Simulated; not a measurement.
## ScB2Mo3: balancing the decomposition

Computed with DFT PBE, scalar-relativistic, plane waves, PAW. Settings: cutoff 420 eV, Γ-centred meshes spaced at most about 0.3 Å⁻¹, and about 0.25 Å⁻¹ or finer for metals (2π included), Gaussian smearing. No spin polarisation.

Formation energies are uncorrected and refer to the elements' standard structures at the same level.

Temperature and zero-point effects are left out.

A trial structure of ScB2Mo3 (reached from: CeB2Ir3 type (P6/mmm); relaxed: space group P6/mmm (No. 191), a = 5.464 Å, c = 3.291 Å) has a formation energy of -0.081 eV/atom. At its composition the lowest mixture among the elements and 5 reference phases computed alike (others may be missing) consists of these:

```tsv
phase	source	ΔE_f (eV/atom)
Mo (solid)	element	0.000
ScB2 (P6/mmm)	COD	-0.843
```

Q: Write the balanced decomposition and find its energy per atom, per formula unit and per mole of formula units.

A: Balancing Sc, B and Mo gives ScB2Mo3 → 3 Mo + ScB2. The left side holds 6 atoms, and the products take 3/6 (Mo) and 3/6 (ScB2) of them. The mixture therefore lies at 3/6 × (0.000) + 3/6 × (-0.843) = -0.422 eV/atom. The reaction energy is -0.422 − (-0.081) = -0.341 eV/atom. Times 6 atoms that is -2.046 eV per ScB2Mo3, and times 96.485 it is -197 kJ per mole of ScB2Mo3. Decomposition is downhill, so the trial structure is unstable against this mixture.
